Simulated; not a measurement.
This cell of CaTiO₃ (cubic perovskite) is off equilibrium:

```xyz
10
Lattice="7.7648 0.0000 0.0000 3.8824 3.8824 0.0000 3.8824 0.0000 3.8824" Properties=species:S:1:pos:R:3 pbc="T T T"
Ca    -0.0169     0.0000     0.0000
Ca     3.8993     0.0000     0.0000
Ti     9.7060     1.9412     1.9412
Ti     5.8236     1.9412     1.9412
O      7.7648     1.9412     1.9412
O      3.8824     1.9412     1.9412
O      1.9412     1.8479     0.0000
O      5.8236     2.0345     0.0000
O      1.9412     0.0000     1.8479
O      5.8236     0.0000     2.0345
```

All values below come from PBE (plane waves to 420 eV, PAW, scalar-relativistic). k mesh 9×9×9 (Γ-centred), Fermi-Dirac smearing 0.05 eV. Stress and pressure are positive under compression. CaTiO3 is run without spin polarisation. CaTiO3 was relaxed with its symmetry unable to fall. The PAW data are the program's earlier set. This is a high-temperature form of CaTiO3.

Q: What forces act on the atoms (eV/Å, Cartesian)?

A: 
```json
[
 {"atom": "Ca1", "Fx": "0.441", "Fy": "0.000", "Fz": "0.000"},
 {"atom": "Ca2", "Fx": "-0.441", "Fy": "0.000", "Fz": "0.000"},
 {"atom": "Ti3", "Fx": "0.000", "Fy": "0.000", "Fz": "0.000"},
 {"atom": "Ti4", "Fx": "0.000", "Fy": "0.000", "Fz": "0.000"},
 {"atom": "O5", "Fx": "0.000", "Fy": "0.000", "Fz": "0.000"},
 {"atom": "O6", "Fx": "0.000", "Fy": "0.000", "Fz": "0.000"},
 {"atom": "O7", "Fx": "0.000", "Fy": "0.995", "Fz": "0.000"},
 {"atom": "O8", "Fx": "0.000", "Fy": "-0.995", "Fz": "0.000"},
 {"atom": "O9", "Fx": "0.000", "Fy": "0.000", "Fz": "0.995"},
 {"atom": "O10", "Fx": "0.000", "Fy": "0.000", "Fz": "-0.995"}
]
```

(For displaced atoms, the force is minus the slope of the energy, and its curvature is a force constant, which sets phonon frequencies.)
